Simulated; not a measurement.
ZrSiO4:
```cif
data_O16Si4Zr4
_chemical_formula_sum 'Zr4 Si4 O16'
_space_group_name_H-M_alt 'I41/amd :1'
_space_group_IT_number 141
_space_group_name_Hall 'I 4bw 2bw -1bw'
_cell_length_a 6.67722
_cell_length_b 6.67722
_cell_length_c 6.02360
_cell_angle_alpha 90.000
_cell_angle_beta 90.000
_cell_angle_gamma 90.000
loop_
_atom_site_label
_atom_site_type_symbol
_atom_site_symmetry_multiplicity
_atom_site_Wyckoff_symbol
_atom_site_fract_x
_atom_site_fract_y
_atom_site_fract_z
_atom_site_occupancy
Zr1 Zr 4 a 0.00000 0.00000 0.00000 1
Si1 Si 4 b 0.00000 0.00000 0.50000 1
O1 O 16 h 0.31623 0.00000 0.06967 1
```
(The calculation used a cell of 12 atoms; values per cell refer to that cell.)

Relaxed at zero pressure with PBE in a plane-wave PAW code.

Question: The volume is raised by 6 % and shape and atoms relax at that volume. What pressure results, and how do the axes share the change?

Answer: -9.8 GPa; a 2.5 %, b 2.5 %, c 0.9 %; the energy rises by 22 meV/atom.

Question: The gap sampled on the k-mesh is 4.60 eV before. And after?

Answer: 4.28 eV.

Question: Give the new structure.

Answer: 
Space group I4₁/amd, origin choice 1 (No. 141); a = b = 6.8453 Å, c = 6.0753 Å, α = β = γ = 90.00°

| atom | site | symmetry | x | y | z |
|---|---|---|---|---|---|
| Zr | 4a | -4m2 | 0.0000 | 0.0000 | 0.0000 |
| Si | 4b | -4m2 | 0.0000 | 0.0000 | 0.5000 |
| O | 16h | .m. | 0.3194 | 0.0000 | 0.0680 |

The phase is kept; no other phase was compared at this pressure.

Space group I4_1/amd. Symmetry was held in the PBE relaxation. No spin polarisation was allowed. Spin–orbit coupling is left out wherever it is not named.

Potentials: the later of the program's two PAW sets.
